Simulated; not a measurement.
Relaxed HgO (space group P3_121):

```yaml
crystal:
  lattice:
    - [3.52140, 0.00000, 0.00000]
    - [-1.76070, 3.04963, 0.00000]
    - [0.00000, 0.00000, 17.23311]
  atoms:
    - { symbol: Hg, position: [0.00000, 0.24616, 0.08333] }
    - { symbol: Hg, position: [0.00000, 0.24616, 0.58333] }
    - { symbol: Hg, position: [0.75384, 0.75384, 0.25000] }
    - { symbol: Hg, position: [0.75384, 0.75384, 0.75000] }
    - { symbol: Hg, position: [0.24616, 0.00000, 0.41667] }
    - { symbol: Hg, position: [0.24616, 0.00000, 0.91667] }
    - { symbol: O, position: [0.00000, 0.53463, 0.33333] }
    - { symbol: O, position: [0.00000, 0.53463, 0.83333] }
    - { symbol: O, position: [0.46537, 0.46537, 0.00000] }
    - { symbol: O, position: [0.46537, 0.46537, 0.50000] }
    - { symbol: O, position: [0.53463, 0.00000, 0.16667] }
    - { symbol: O, position: [0.53463, 0.00000, 0.66667] }
```

The atoms are displaced by Q × the pattern below (from a DFPT mode at A = (0.0, 0.0, 0.5), largest move 1; Q in Å), at fixed cell. (q is in reciprocal vectors of the primitive cell; the cell shown is doubled to hold the pattern.)

```
atom       x       y       z
----  ------  ------  ------
Hg1    0.040  -0.070   0.000
Hg2   -0.040   0.070   0.000
Hg3   -0.040  -0.070   0.000
Hg4    0.040   0.070   0.000
Hg5   -0.080   0.000   0.000
Hg6    0.080   0.000   0.000
O7     0.810   0.468  -0.354
O8    -0.810  -0.468   0.354
O9    -0.810   0.468  -0.354
O10    0.810  -0.468   0.354
O11    0.000   0.935   0.354
O12    0.000  -0.935  -0.354
```

All values below come from LDA (plane waves to 420 eV, PAW, scalar-relativistic). k mesh 11×11×2 (Γ-centred), Fermi-Dirac smearing 0.05 eV. E stands for the smeared free energy. HgO was relaxed with its symmetry unable to fall. Spin-orbit coupling is left out, though Hg is heavy. This structure of HgO comes from the Materials Project and wasn't matched to a measured cell, so whether it has been observed is unchecked; the measured ambient cells at hand have space group No. 62. ΔE is measured from the undisplaced structure.

```
Q (Å)    ΔE (meV/cell)
-------  -------------
-0.1000       withheld
-0.0833           32.4
-0.0667           20.7
-0.0500           11.7
-0.0333            5.2
-0.0167            1.3
0.0000             0.0
0.0167             1.3
0.0333             5.2
0.0500            11.7
0.0667            20.7
0.0833            32.4
0.1000        withheld
```

Question: Fit an even polynomial form (powers 2, 4) to the given rows and predict ΔE at Q = -0.1000.

Answer: Least squares on the 11 given rows: ΔE = (4663)·Q² + (575.2)·Q⁴, in meV/cell with Q in Å; root-mean-square residual 0.03 meV/cell. At -0.1000 the fit gives 46.7 meV/cell; the calculation gives 46.8 meV/cell, so the extrapolation is off by -0.1 (-0.2 %). The quadratic term alone would give 46.6 meV/cell. The mode is almost harmonic over this range: the quartic term is lost in the rounding of the rows, so its coefficient has no physical meaning here.

(For displaced atoms, the force is minus the slope of the energy, and its curvature is a force constant, which sets phonon frequencies.)
